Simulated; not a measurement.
Cu$_{3}$N (ReO3 type, space group Pm-3m)

```
CELL_PARAMETERS angstrom
      3.82697     0.00000     0.00000
      0.00000     3.82697     0.00000
      0.00000     0.00000     3.82697
ATOMIC_POSITIONS crystal
  N  0.00000 0.00000 0.00000
  Cu 0.50000 0.00000 0.00000
  Cu 0.00000 0.00000 0.50000
  Cu 0.00000 0.50000 0.00000
```

Scan: atom 4 (Cu, nearest neighbour N at 1.913 Å; its periodic images, 3.8 Å or more away, move with it) is displaced along Cartesian [111], direction (0.577, 0.577, 0.577) in Cartesian axes, by s. The other atoms stay.

Computed with PBE (plane waves to 420 eV, PAW, scalar-relativistic). k mesh 7×7×7 (Γ-centred), Fermi-Dirac smearing 0.05 eV. The energy includes the smearing's −TS. Cu3N is run without spin polarisation. Cu3N was relaxed with its symmetry unable to fall. ΔE is measured from the undisplaced structure.

The scan covers s from -0.380 to 0.380 Å in 11 points.

Task: Is this a single well or a double well?

Result: A single well with its minimum at or next to zero displacement.

Task: Is the energy the same for equal positive and negative displacements?

Result: Even: the same for both signs. With its periodic images moving along, the atom's site symmetry in this cell is 4/mmm.

Task: What is the force constant k = d²E/ds² of this move at s = 0?

Result: 7.71 eV/Å².

(For displaced atoms, the force is minus the slope of the energy, and its curvature is a force constant, which sets phonon frequencies.)
